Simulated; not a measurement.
Relaxed AlRh (CsCl type):

```xyz
4
Lattice="5.8976 0.0000 0.0000 2.9488 2.9488 0.0000 0.0000 0.0000 2.9488" Properties=species:S:1:pos:R:3 pbc="T T T"
Al     0.0000     0.0000     0.0000
Al     2.9488     0.0000     0.0000
Rh     7.3720     1.4744     1.4744
Rh     4.4232     1.4744     1.4744
```

The atoms are displaced by Q × the pattern below (from a DFPT mode at M = (0.5, 0.5, 0.0), largest move 1; Q in Å), at fixed cell. (q is in reciprocal vectors of the primitive cell; the cell shown is doubled to hold the pattern.)

| atom | x | y | z |
|---|---|---|---|
| Al1 | 0.000 | 0.000 | 1.000 |
| Al2 | 0.000 | 0.000 | -1.000 |

Atoms not listed stay in place.

Computed with LDA (plane waves to 420 eV, PAW, scalar-relativistic). k mesh 16×16×16 (Γ-centred), Fermi-Dirac smearing 0.05 eV. E stands for the smeared free energy. With partly filled bands, energies and forces of such displacements shift with the k mesh and the smearing. AlRh is run without spin polarisation. AlRh was relaxed with its symmetry unable to fall. This structure of AlRh comes from the Materials Project and wasn't matched to a measured cell, so whether it has been observed is unchecked. ΔE is measured from the undisplaced structure. The last digit holds for this mesh only.

```tsv
Q (Å)	ΔE (meV/cell)
-0.2800	537.5
-0.2333	372.2
-0.1867	237.7
-0.1400	withheld
-0.0933	59.2
-0.0467	14.8
0.0000	0.0
0.0467	14.8
0.0933	59.2
0.1400	withheld
0.1867	237.7
0.2333	372.2
0.2800	537.5
```

**Question.** Fit an even polynomial form (powers 2, 4) to the given rows and predict ΔE at Q = 0.1400.

**Answer.** Least squares on the 11 given rows: ΔE = (6793)·Q² + (803.8)·Q⁴, in meV/cell with Q in Å; root-mean-square residual 0.04 meV/cell. At 0.1400 the fit gives 133.5 meV/cell; the calculation gives 133.4 meV/cell, so the interpolation is off by 0.1 (+0.1 %). The quadratic term alone would give 133.1 meV/cell.

(A displaced cell: forces are minus the slopes of the energy, force constants its curvatures, and phonons follow from these.)
